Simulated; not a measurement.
hypothetical TeO$_{2}$ (fluorite), conventional cell a = 5.335 Å, b = 5.335 Å, c = 5.335 Å, α = 90.00°, β = 90.00°, γ = 90.00°. The calculation uses the primitive cell of 3 atoms, to which meshes and values per cell refer.

The cubic crystal is stretched along [001] and shrunk across it; the ratio is the stretch along the axis over the stretch across it, 1 for the crystal above. The volume and the fractional atomic positions are held.

These are r2SCAN (plane waves to 500 eV, PAW, scalar-relativistic) values and carry that method's errors. E is the zero-smearing estimate. Meshes differ from point to point; differences under 0.01 eV/atom mean nothing. k meshes: 11×11×11, 12×12×12. Spin-orbit coupling is left out, though Te is heavy. TeO2 was placed on the fluorite prototype; in this space group it isn't among the measured cells at hand, so it is a hypothetical phase, unless it forms under other conditions; the measured ambient cells at hand have space group No. 19 or 61 or 92. TeO2 was relaxed with its symmetry unable to fall. ΔE is measured from the cubic cell at ratio 1.

Problem. Estimate the ΔE (eV/atom) for ratio = 0.660, 0.694, 0.707, 0.729, 0.900, 0.934, 1.071, 1.106.

Solution. 
```json
[
 {"ratio": "0.660", "ΔE (eV/atom)": "0.93"},
 {"ratio": "0.694", "ΔE (eV/atom)": "0.79"},
 {"ratio": "0.707", "ΔE (eV/atom)": "0.74"},
 {"ratio": "0.729", "ΔE (eV/atom)": "0.65"},
 {"ratio": "0.900", "ΔE (eV/atom)": "0.08"},
 {"ratio": "0.934", "ΔE (eV/atom)": "0.03"},
 {"ratio": "1.071", "ΔE (eV/atom)": "0.03"},
 {"ratio": "1.106", "ΔE (eV/atom)": "0.07"}
]
```

(Under strain, the slope of the energy per volume gives the stress and its curvature an elastic modulus.)
